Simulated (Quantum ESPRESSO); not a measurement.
```yaml
crystal:
  lattice:
    - [4.40767, 0.00000, 0.00000]
    - [-2.20383, 3.81715, 0.00000]
    - [0.00000, 0.00000, 7.13632]
  atoms:
    - { symbol: H, position: [0.53787, 0.07575, 0.92307] }
    - { symbol: H, position: [0.46213, 0.53788, 0.42307] }
    - { symbol: H, position: [0.92425, 0.46213, 0.92307] }
    - { symbol: H, position: [0.46213, 0.92425, 0.42307] }
    - { symbol: H, position: [0.53787, 0.46213, 0.92307] }
    - { symbol: H, position: [0.07575, 0.53788, 0.42307] }
    - { symbol: H, position: [0.33333, 0.66667, 0.22863] }
    - { symbol: H, position: [0.66667, 0.33333, 0.72863] }
    - { symbol: N, position: [0.33333, 0.66667, 0.37471] }
    - { symbol: N, position: [0.66667, 0.33333, 0.87471] }
    - { symbol: F, position: [0.33333, 0.66667, 0.99764] }
    - { symbol: F, position: [0.66667, 0.33333, 0.49764] }
```
Geometry: a computed entry of the Materials Project; it was not checked against measured cells. It is H4NF in P6₃mc; whether this form has been observed was not checked. Stability against distortions was not tested. Forces on the atoms reach 0.28 eV/Å at this level.

A lattice sum over point charges, one formal value an element (H +1, N -3, F -1), with no Sternheimer factor, costs far less than a self-consistent run. Taken along the main axis of each site's self-consistent tensor, it gives:

| site | V along that axis, point charges (a.u.) |
|---|---|
| H1 (atoms 1, 2, 3, 4, 5, 6) | -0.750 |
| H2 (atoms 7, 8) | -0.749 |

Task: How do the values of PBE PAW (JTH datasets; density from pw.x of a modified build of Quantum ESPRESSO, gradients reconstructed from it by a script) compare?

Result: 
```
site  Vzz, PAW (a.u.)  PAW over point charges
----  ---------------  ----------------------
H1              0.248                    -0.3
H2              0.247                    -0.3
```
Along that axis the sign differs on H1, H2.  Cores are frozen. Against all-electron runs on small test molecules, this scheme's |Vzz| missed by −3 to +1 % on H.
